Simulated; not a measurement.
A: hypothetical ZnCu2GeS4 (kesterite type, space group I-4), a = b = 5.3598 Å, c = 10.6502 Å, α = β = γ = 90.00°
B: TiSi2 (C54 type, space group Fddd), a = 4.806 Å, b = 8.265 Å, c = 8.565 Å, α = β = γ = 90.00°
C: Sc (hcp, Mg type), a = b = 3.3194 Å, c = 5.1664 Å, α = β = 90.00°, γ = 120.00°
D: VBiO4 (scheelite type, space group I4_1/a), a = b = 5.1663 Å, c = 11.7794 Å, α = β = γ = 90.00°

Scan: energy against volume (even scaling of the relaxed cell, atoms relaxed at each volume, symmetry kept). One method and one kind of scan serve all of them; meshes and ranges differ. All were relaxed with their symmetry unable to fall. Sc is run without spin polarisation. Spin-orbit coupling is left out. This is one of several known forms of VBiO4; the measured ambient cells at hand have space group No. 15 or 60. TiSi2 is run without spin polarisation. VBiO4 is run without spin polarisation. ZnCu2GeS4 is run without spin polarisation. ZnCu2GeS4 was placed on the kesterite prototype; in this space group it isn't among the measured cells at hand, so it is a hypothetical phase, unless it forms under other conditions. Where atoms approach within three quarters of the sum of covalent radii the PAW spheres overlap much, and the results are unchecked.

### Question
Put the candidates in order of bulk modulus at fixed cell shape (fitted), highest first, for PBE (plane waves to 420 eV, PAW, scalar-relativistic).

### Answer
B (143 GPa), D (124 GPa), A (72.8 GPa), C (54.3 GPa)

(A scan under strain: stresses follow from slopes of the energy per volume, elastic moduli from its curvatures.)
